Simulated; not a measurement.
CsSbF6:
```xyz
8
Lattice="3.9376 2.2734 2.6967 -3.9376 2.2734 2.6967 0.0000 -4.5468 2.6967" Properties=species:S:1:pos:R:3 pbc="T T T"
Cs     0.0000     0.0000     4.0451
Sb     0.0000     0.0000     0.0000
F      2.4415    -1.9309     4.2802
F     -2.4415     1.9309     3.8099
F      0.4515     3.0799     4.2802
F     -0.4515    -3.0799     3.8099
F     -2.8930    -1.1489     4.2802
F      2.8930     1.1489     3.8099
```

Relaxed with r²SCAN.

Problem. Map the electron localisation function on the plane through (0.500, 0.500, 0.500) spanned by u = [1, 1, 0] and v = [1, -1, 1] in lattice vectors, from plane-wave PAW r²SCAN.

Solution. x is the fraction of u, y of v (the angle between them is 95°; rows are the nearest grid lines); atoms in the plane: Cs at (0.00, 0.00), Sb at (0.00, 0.50), F at (0.89, 0.31), F at (0.11, 0.69).
```
y \ x   0.000  0.0857  0.171  0.286  0.371  0.457  0.543  0.629  0.714  0.829  0.914   1.00
------  -----  ------  -----  -----  -----  -----  -----  -----  -----  -----  -----  -----
1.00    0.000   0.705  0.851  0.009  0.023  0.010  0.010  0.023  0.009  0.851  0.705  0.000
0.925   0.828   0.899  0.684  0.004  0.012  0.422  0.765  0.707  0.059  0.740  0.894  0.828
0.850   0.555   0.096  0.011  0.002  0.129  0.779  0.727  0.833  0.383  0.083  0.633  0.555
0.775   0.166   0.683  0.642  0.036  0.023  0.581  0.798  0.676  0.098  0.002  0.007  0.166
0.700   0.729   0.615  0.803  0.267  0.003  0.014  0.037  0.007  0.044  0.102  0.027  0.729
0.625   0.355   0.750  0.714  0.032  0.004  0.004  0.005  0.341  0.812  0.749  0.094  0.355
0.550   0.031   0.179  0.101  0.361  0.128  0.004  0.024  0.668  0.722  0.758  0.190  0.031
0.450   0.031   0.190  0.758  0.722  0.668  0.024  0.004  0.128  0.361  0.101  0.179  0.031
0.375   0.355   0.094  0.749  0.812  0.341  0.005  0.004  0.004  0.032  0.714  0.750  0.355
0.300   0.729   0.027  0.102  0.044  0.007  0.037  0.014  0.003  0.267  0.803  0.615  0.729
0.225   0.166   0.007  0.002  0.098  0.676  0.798  0.581  0.023  0.036  0.642  0.683  0.166
0.150   0.555   0.633  0.083  0.383  0.833  0.727  0.779  0.129  0.002  0.011  0.096  0.555
0.0750  0.828   0.894  0.740  0.059  0.707  0.765  0.422  0.012  0.004  0.684  0.899  0.828
0.000   0.000   0.705  0.851  0.009  0.023  0.010  0.010  0.023  0.009  0.851  0.705  0.000
```

The density is the valence pseudo-density with augmentation charge, so density and ELF within about 1 Å of a nucleus are not all-electron values.

Space group R-3. The workflow started from a Materials Project entry (that database holds measured and hypothetical structures alike); the Crystallography Open Database files this formula in space group No. 148, but the cells were not matched. Its standing as an ambient phase is unchecked. The r²SCAN relaxation kept the symmetry of its start; its stability against distortions is not shown here. Scalar-relativistic: spin–orbit coupling is off unless named, which matters more the heavier the elements.

Potentials: the later of the program's two PAW sets.
